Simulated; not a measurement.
Si2W:
```cif
data_Si4W2
_chemical_formula_sum 'Si4 W2'
_space_group_name_H-M_alt 'I4/mmm'
_space_group_IT_number 139
_space_group_name_Hall '-I 4 2'
_cell_length_a 3.18577
_cell_length_b 3.18577
_cell_length_c 7.77246
_cell_angle_alpha 90.000
_cell_angle_beta 90.000
_cell_angle_gamma 90.000
loop_
_atom_site_label
_atom_site_type_symbol
_atom_site_symmetry_multiplicity
_atom_site_Wyckoff_symbol
_atom_site_fract_x
_atom_site_fract_y
_atom_site_fract_z
_atom_site_occupancy
Si1 Si 4 e 0.00000 0.00000 0.33469 1
W1 W 2 a 0.00000 0.00000 0.00000 1
```
(The calculation used a cell of 3 atoms; values per cell refer to that cell.)

Relaxed at zero pressure with LDA in a plane-wave PAW code.

Problem. The volume is lowered by 9 % and shape and atoms relax at that volume. What pressure results, and how do the axes share the change?

Solution. 27.6 GPa; a -3.3 %, b -3.3 %, c -2.6 %; the energy rises by 94 meV/atom.

Problem. Give the new structure.

Solution. 
Space group I4/mmm (No. 139); a = b = 3.080 Å, c = 7.568 Å, α = β = γ = 90.00°

```tsv
atom	site	symmetry	x	y	z
Si	4e	4mm	0.0000	0.0000	0.3333
W	2a	4/mmm	0.0000	0.0000	0.0000
```

The phase is kept; no other phase was compared at this pressure.

The cell was relaxed with LDA under the symmetry of its start. No spin polarisation was allowed. Scalar-relativistic: spin–orbit coupling is off unless named, which matters more the heavier the elements.

Potentials: the earlier of the program's two PAW sets. The files were generated under PBE; for other functionals the program regenerates the frozen cores, and for LDA and PBEsol the local potential too.
